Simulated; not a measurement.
Input:

Input:
```yaml
crystal:
  lattice:
    - [4.6480351399, 0.0, 0.0]
    - [0.0, 3.4996067051, 0.0]
    - [0.0, 0.0, 4.8936350484]
  atoms:
    - { symbol: Ta, position: [0.25, 0.0, 0.8061355481] }
    - { symbol: Ta, position: [0.75, 0.0, 0.1938644519] }
    - { symbol: Zr, position: [0.25, 0.5, 0.2763820486] }
    - { symbol: Zr, position: [0.75, 0.5, 0.7236179514] }
kpoints:
  mp_grid: { grid: [9, 12, 9] }
hamiltonian:
  xc: pbesol
  pseudopotentials: { paw: { folder: ./paw }, kind: paw }
scf:
  occupations: { method: fermi_dirac, width: 0.1 }
phonons:
  method: dfpt
  response_accuracy: low
  eigenvectors: true
  rigid_motions: translations
```

Output (shortened):

```
zone centre: on kpoints.mp_grid the ground state, and the responses unless they are solved on pairs of k-points, stand on 175 of the mesh's 972 k-points, …
Pseudopotentials: kind: paw
Pseudopotential: Ta, paw, valence charge 13
Pseudopotential: Zr, paw, valence charge 12
Functional definition: PBEsol
Crystal: 4 atoms, lattice volume = 79.601 Å³
Basis set: ecut = 420 eV, 1565 PW (Γ), exchange–correlation on 64×48×72 points (8 copies of the dense FFT grid, shifted against one another)
Bands: 30, of which v1, the nominal top of the filled ones, is band 25 counted from 1 (24 counted from 0)
Symmetry: 8 space group operations
k-points: 175 of 972 (irreducible under 4 space group operations, time reversal used)
PAW frozen core: Ta, regenerated for the run's functional, and the local potential with it
PAW frozen core: Zr, regenerated for the run's functional, and the local potential with it
Initial density: superposition of atomic densities (chi_scale 0.1, normalization cell, long waves kept (reshape's long-wave potential 0.00 eV rms))
Initial wavefunctions: pseudopotential atomic-orbital guess
Eigensolver: davidson
Functional: x = pbesol(κ = 0.804, μ = 0.12345679012345678), c = pbesol(β = 0.046)
SCF iter   1: F=—  HF=-27872.329718 eV  |F-HF|=—  |Δ(HF+E_count)|=         —  Δρ=4.30e-2  dr2=2.33e0  ethr=3.10e-3  ⟨swp⟩=4.2  Hψ=19729  notcnv=0
all-band conjugate gradients solve this SCF's bands
preconditioner: auto → Kerker (q_TF=auto, 2.525 Å⁻¹)
SCF iter   2: F=—  HF=-27871.786720 eV  |F-HF|=—  |Δ(HF+E_count)|=   5.43e-1  Δρ=2.24e-2  dr2=5.76e-1  ethr=3.10e-3  ⟨swp⟩=2.1  Hψ=8570  notcnv=0
SCF iter   3: F=—  HF=-27871.607758 eV  |F-HF|=—  |Δ(HF+E_count)|=   1.79e-1  Δρ=5.67e-3  dr2=3.85e-2  ethr=1.15e-3  ⟨swp⟩=2.3  Hψ=8248  notcnv=0
SCF iter   4: F=—  HF=-27871.598407 eV  |F-HF|=—  |Δ(HF+E_count)|=   9.35e-3  Δρ=7.07e-4  dr2=3.75e-4  ethr=7.70e-5  ⟨swp⟩=2.0  Hψ=6780  notcnv=0
SCF iter   5: F=—  HF=-27871.598379 eV  |F-HF|=—  |Δ(HF+E_count)|=   2.81e-5  Δρ=1.47e-4  dr2=2.53e-5  ethr=7.50e-7  ⟨swp⟩=2.4  Hψ=8604  notcnv=0
SCF iter   6: F=—  HF=-27871.598373 eV  |F-HF|=—  |Δ(HF+E_count)|=   5.86e-6  Δρ=2.85e-5  dr2=1.17e-6  ethr=5.07e-8  ⟨swp⟩=2.1  Hψ=7310  notcnv=0
SCF iter   7: F=—  HF=-27871.598373 eV  |F-HF|=—  |Δ(HF+E_count)|=   6.09e-7  Δρ=4.60e-6  dr2=2.03e-8  ethr=2.34e-9  ⟨swp⟩=2.1  Hψ=9193  notcnv=0
SCF iter   8: F=—  HF=-27871.598373 eV  |F-HF|=—  |Δ(HF+E_count)|=   4.86e-9  Δρ=9.60e-7  dr2=1.05e-9  ethr=4.05e-11  ⟨swp⟩=2.1  Hψ=7302  notcnv=0
SCF iter  10: F=-27871.598373 eV  HF=-27871.598373 eV  |F-HF|=1.09e-11  |Δ(HF+E_count)|=  7.28e-12  Δρ=2.49e-8  dr2=5.63e-13  ethr=1.00e-12  ⟨swp⟩=5.3  Hψ=23750  notcnv=0
the search or the solves at the SCF's close seem to have found levels that the self-consistency loop had missed (the run counts 1) …
SCF 1 converged in 10 iterations: F = -27871.598373 eV  dr2 = 5.63e-13
DFPT response loops at Γ: preconditioner auto → Kerker (q_TF=auto, 2.525 Å⁻¹) (partly filled bands, converged f_vac=0.000) …
SCF converged after 10 iterations
Free energy (F): -27871.598373 eV
Harris-Foulkes:  -27871.598373 eV  (|F-HF|=1.09e-11)
Internal energy: -27871.451712 eV  (E = F + TS)
E sigma→0 (E₀):  -27871.525042 eV
Entropy (-TS):   -0.146662 eV (-36.665 meV/atom)
Fermi energy:    16.429049 eV
--- Per-component energies (eV) ---
  E_band       = -395.587502
  E_kinetic    = 1422.876694
  E_local      = -2322.180192  (includes V_loc(G=0)·N_el)
  E_nonlocal   = 136.543800
  E_hartree    = 800.263136
  E_xc         = -945.513938
  E_vxc        = -832.566014  (∫ρ·V_xc dr)
  E_paw        = -22182.402101  (= ΣΔE_a)
  E_vpaw       = -400.788198  (= ΣTr[D̂ρ^β])
  E_aug_tail   = 0.000149  (compensation charges beyond the density's cutoff)
  E_ewald      = -4781.798128
  E_core_change = 0.758868  (= ΣΔE_core)
  E_smearing   = -0.146662  (= −TS)
  E_closure    = 0.000000  (closes the sum)
  Σ components = -27871.598373   (vs F -27871.598373, Δ=0.00e0)
  [band-id]    e_kinetic+e_local+e_nonlocal+2·e_hartree+e_vxc+e_vpaw+e_augmentation_tail = -395.587489   (vs E_band -395.587502, Δ=1.29e-5)
--- Band table (eV; the first three rows and the last of 175) ---
  k-point 0: bands = ["-50.9638", "-50.9348", "-31.5532", "-31.4891", "-17.6385", "-17.5740", "-17.4757", "-17.4024", "-17.3593", "-17.3209", "-9.8329", "-9.8126", "-9.5239", "-9.5160", "-9.4947", "-9.4809", "9.6539", "12.3852", "12.9499", "13.0705", "13.3007", "14.7940", "15.0200", "17.0703", "17.1607", "17.1892", "18.2840", "18.6504", "19.3751", "19.6404"]
  k-point 1: bands = ["-50.9637", "-50.9350", "-31.5522", "-31.4904", "-17.6364", "-17.5692", "-17.4747", "-17.4030", "-17.3605", "-17.3231", "-9.8277", "-9.8100", "-9.5258", "-9.5220", "-9.5086", "-9.4810", "9.7743", "12.4422", "13.0179", "13.1158", "13.3926", "14.8397", "15.1357", "16.9827", "16.9904", "17.2680", "18.1524", "18.1903", "19.3568", "19.4157"]
  k-point 2: bands = ["-50.9634", "-50.9352", "-31.5493", "-31.4939", "-17.6309", "-17.5565", "-17.4721", "-17.4046", "-17.3642", "-17.3287", "-9.8133", "-9.8014", "-9.5461", "-9.5382", "-9.5306", "-9.4816", "10.1223", "12.5297", "13.2094", "13.2670", "13.6641", "14.9722", "15.4770", "16.5010", "16.7481", "17.3202", "17.5814", "17.8095", "18.8892", "19.3776"]
  k-point 174: bands = ["-50.9482", "-50.9436", "-31.5078", "-31.5012", "-17.6309", "-17.6170", "-17.5761", "-17.5657", "-17.3002", "-17.2903", "-9.8355", "-9.8278", "-9.7103", "-9.7038", "-9.4832", "-9.4738", "12.3528", "12.5058", "13.0236", "13.1688", "15.2384", "15.3099", "15.5558", "15.5865", "17.6484", "17.7384", "17.9948", "18.0346", "18.9691", "19.3602"]
  band table: 30 of 30 bands, residual norms ≤ 1.0e-3 eV
--- Phonons (Γ-DFPT): 6 representative perturbations + reference, on 175 of 972 k-points (Σ response iterations 18) ---
  k mesh reduced under 4 symmetry operations, with k and −k counted as one. Each operation leaves every solved displacement unchanged or reverses it
  ASR residual: 2.505e-4 → 0.000e0 eV/Å²; symmetrization residual: 2.914e-4 eV/Å²
  ASR residual per site (eV/Å²): 2.51e-4 2.51e-4 1.86e-4 1.86e-4
  Γ frequencies (cm⁻¹): 0.00 0.00 0.00 65.88 95.30 122.17 136.57 168.82 169.50 177.81 183.51 186.90
  non-analytic LO–TO correction: not included (Born effective charges unavailable; polar crystals: no LO–TO splitting at Γ)
```

Cost: roughly 3 core-minutes on shared cores.

Space group Pmma. The start of the workflow was typed in or built on a structure type; neither database checked (COD, Materials Project) lists it. Whether it is the stable phase at ambient conditions was not checked. Symmetry was held in the PBEsol relaxation; its stability against distortions is not shown here. The run is not spin-polarised. Its formation energy is positive at this level, so the cell may be metastable or incomplete. As this level gives no gap, phonon frequencies hold no LO–TO term and depend on the k-mesh and smearing (Fermi–Dirac, 0.1 eV here). Axis ratios of metals converge slowly with the k-mesh, so a and c are less sure than the volume. Spin–orbit coupling is left out wherever it is not named.

Potentials: the earlier of the program's two PAW sets. The files were generated under PBE; for other functionals the program regenerates the frozen cores, and for LDA and PBEsol the local potential too.

The program is a plane-wave DFT code.
